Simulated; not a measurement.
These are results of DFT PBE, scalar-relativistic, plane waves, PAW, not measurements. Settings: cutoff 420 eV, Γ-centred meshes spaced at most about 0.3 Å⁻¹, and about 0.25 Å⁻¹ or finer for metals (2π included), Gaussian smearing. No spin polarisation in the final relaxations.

Each of these unrelaxed guesses is relaxed in cell and atoms within its symmetry. A guess keeps its type if space group and coordination stay and the shape of the cell changes little (axis ratios within about 15 %, angles within 6°); the volume may change.

1. BaCu3

```cif
data_structure
_symmetry_space_group_name_H-M 'P-6m2'
_symmetry_Int_Tables_number 187
_cell_length_a 3.1038
_cell_length_b 3.1038
_cell_length_c 9.7911
_cell_angle_alpha 90.000
_cell_angle_beta 90.000
_cell_angle_gamma 120.000
_cell_volume 81.69
loop_
_atom_site_label
_atom_site_type_symbol
_atom_site_symmetry_multiplicity
_atom_site_Wyckoff_symbol
_atom_site_fract_x
_atom_site_fract_y
_atom_site_fract_z
_atom_site_occupancy
Ba1 Ba 1 a 0.00000 0.00000 0.00000 1
Cu1 Cu 1 b 0.00000 0.00000 0.50000 1
Cu2 Cu 2 i 0.66667 0.33333 0.24938 1
```

2. Mg4TlF3

```cif
data_structure
_symmetry_space_group_name_H-M 'Pm-3m'
_symmetry_Int_Tables_number 221
_cell_length_a 4.7912
_cell_length_b 4.7912
_cell_length_c 4.7912
_cell_angle_alpha 90.000
_cell_angle_beta 90.000
_cell_angle_gamma 90.000
_cell_volume 109.98
loop_
_atom_site_label
_atom_site_type_symbol
_atom_site_symmetry_multiplicity
_atom_site_Wyckoff_symbol
_atom_site_fract_x
_atom_site_fract_y
_atom_site_fract_z
_atom_site_occupancy
Mg1 Mg 3 d 0.50000 0.00000 0.00000 1
Mg2 Mg 1 b 0.50000 0.50000 0.50000 1
Tl1 Tl 1 a 0.00000 0.00000 0.00000 1
F1 F 3 c 0.00000 0.50000 0.50000 1
```

3. CsI

```cif
data_structure
_symmetry_space_group_name_H-M 'Amm2'
_symmetry_Int_Tables_number 38
_cell_length_a 6.1915
_cell_length_b 3.8386
_cell_length_c 7.0252
_cell_angle_alpha 90.000
_cell_angle_beta 90.000
_cell_angle_gamma 90.000
_cell_volume 166.97
loop_
_atom_site_label
_atom_site_type_symbol
_atom_site_symmetry_multiplicity
_atom_site_Wyckoff_symbol
_atom_site_fract_x
_atom_site_fract_y
_atom_site_fract_z
_atom_site_occupancy
Cs1 Cs 2 b 0.50000 0.50000 0.16056 1
I1 I 2 a 0.00000 0.00000 0.33944 1
```

4. AlInC2N2

```cif
data_structure
_symmetry_space_group_name_H-M 'P-1'
_symmetry_Int_Tables_number 2
_cell_length_a 4.2500
_cell_length_b 4.7203
_cell_length_c 8.9891
_cell_angle_alpha 79.895
_cell_angle_beta 79.856
_cell_angle_gamma 65.249
_cell_volume 160.16
loop_
_atom_site_label
_atom_site_type_symbol
_atom_site_symmetry_multiplicity
_atom_site_Wyckoff_symbol
_atom_site_fract_x
_atom_site_fract_y
_atom_site_fract_z
_atom_site_occupancy
Al1 Al 1 a 0.00000 0.00000 0.00000 1
In1 In 1 h 0.50000 0.50000 0.50000 1
C1 C 2 i 0.81770 0.18230 0.18230 1
N1 N 2 i 0.70394 0.29606 0.29606 1
```

Question: Which keep their type?

Answer: Guess 2 keeps its type.

```csv
guess,kept,start group,end group,V start (Å³/atom),V end,"b/a and c/a, end over start",nearest neighbours start,nearest neighbours end
1,no,P-6m2,P-6m2,20.4,23.4,"1.00, 0.56","Ba 12, Cu 12","Ba 8, Cu 4/6"
2,yes,Pm-3m,Pm-3m,13.7,17.9,"1.00, 1.00","F 6, Mg 6, Tl 6","F 6, Mg 6, Tl 6"
3,no,Amm2,P-6m2,41.7,60.2,-,"Cs 12, I 12","Cs 6, I 6"
4,no,P-1,Cmmm,26.7,16.0,-,"Al 2, C 1, In 2, N 1","Al 2, C 1, In 4, N 1"
```

Neighbours count within 15 % of an atom's shortest distance; end groups are read at 0.02 Å (0.05 Å in metals).

Spin–orbit coupling, which can matter for I and Tl, is left out. A magnetic state wasn't ruled out in cells without spin, among them AlInC2N2 Cmmm. Cells relaxed within their symmetry can be saddle points.

In counts of neighbours, a slash parts the counts of unlike sites.

Cost: 4 of the runs behind this (PBE cell relaxation; inputs of 2 to 8 atoms) took 18 to 85 s of wall time each, on one thread of various AMD EPYC, Arm Neoverse and Intel Xeon processors. Launch command of the longest: `dft run input.yaml --threads 1 --pin off --max-ram 2560MiB --backend cpu --events-out ev --progress --plain --runs-dir out`. The hosts were shared, so the times are rough. The program was a development build.
